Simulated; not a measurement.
Given:

LiNbO3:
Space group R-3c, hexagonal axes (No. 167); a = b = 5.183 Å, c = 13.648 Å, α = β = 90.00°, γ = 120.00°

```tsv
atom	site	symmetry	x	y	z
Li	6a	32	0.0000	0.0000	0.2500
Nb	6b	-3.	0.0000	0.0000	0.0000
O	18e	.2	0.3796	0.3796	0.2500
```
(The calculation used a cell of 10 atoms; values per cell refer to that cell.)

This is the PBEsol-relaxed structure.

Q: All from DFT-PBEsol with PAW potentials, unless another level is named. Estimate the electron effective mass.

A: 0.32, 0.53, 6.9 mₑ (principal values).

Q: What about the smallest direct gap on the standard path?

A: 2.65 eV.

Q: Give the hole effective mass with spin–orbit coupling.

A: 1.3, 2.1, 2.1 mₑ (principal values).

Q: Next, the formation energy from the elements (no fitted shifts)?

A: -2.56 eV/atom.

Q: What about the conduction-band minimum?

A: at F (3 equivalent valleys).

Q: What about the weight of the valence-edge state by species (Voronoi cells)?

A: O 96 %, Nb 2 %.

The first step of the workflow began from a Materials Project structure, measured or hypothetical; the Crystallography Open Database files this formula in space group No. 167, but the cells were not matched. It is not the phase usual at ambient conditions (space group No. 161). The PBEsol relaxation kept the symmetry of its start; whether a distortion lowers the energy is not shown. No spin polarisation was allowed. The references are the lowest solids computed at this level, not always the standard phases (solids in place of the gases). Spin–orbit coupling is left out wherever it is not named.

Potentials: the earlier of the program's two PAW sets. The files were generated under PBE; for other functionals the program regenerates the frozen cores, and for LDA and PBEsol the local potential too.
